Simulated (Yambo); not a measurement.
Yambo run on InGaP2 (space group R3m, No. 160). The wavefunctions are PBE (stringent potentials; Quantum ESPRESSO, PseudoDojo norm-conserving, 114 Ry, no spin-orbit coupling) ones on a 4×4×4 mesh (26 occupied bands); a = b = c = 6.9518 Å, α = β = γ = 33.46°.

Yambo input:

```
rim_cut
gw0
dyson
el_el_corr
HF_and_locXC
ppa
em1d
RandQpts= 1000000
RandGvec= 1 Ry
EXXRLvcs= 114 Ry
VXCRLvcs= 456 Ry
Chimod= "HARTREE"
% BndsRnXp
 9 | 268 |
%
NGsBlkXp= 12 Ry
% LongDrXp
 1.0 | 1.0 | 1.0 |
%
PPAPntXp= 27.2114 eV
% GbndRnge
 1 | 268 |
%
GTermKind= "none"
DysSolver= "n"
ExtendOut
% QPkrange
 1 | 1 | 26 | 27 |
%
```

k points by index: 1 = Γ.

Resulting energies as the program prints them:

```
#    K-point    Band    Eo [eV]    E [eV]    E-Eo [eV]    Vxc [eV]    Vnlxc [eV]    Sc|Eo [eV]    Sc|E [eV]    dSc/dw|Eo [eV]    Re(Z)    Im(Z)
#
    1    26    0.000000    -0.647320    -0.647320    -13.03479    -14.85907    0.994522    1.176962    -7.668270    0.780148    -0.001458
    1    27    0.722931    0.830083    0.107152    -12.28834    -8.500852    -3.652019    -3.680332    -7.183592    0.791142    -0.001407
```
(The two width columns are left out.) Convergence of these settings isn't established.

Geometry relaxed with PBEsol.

The structure is a Materials Project entry; no match was found in the copy of COD used, and its stability was not checked.
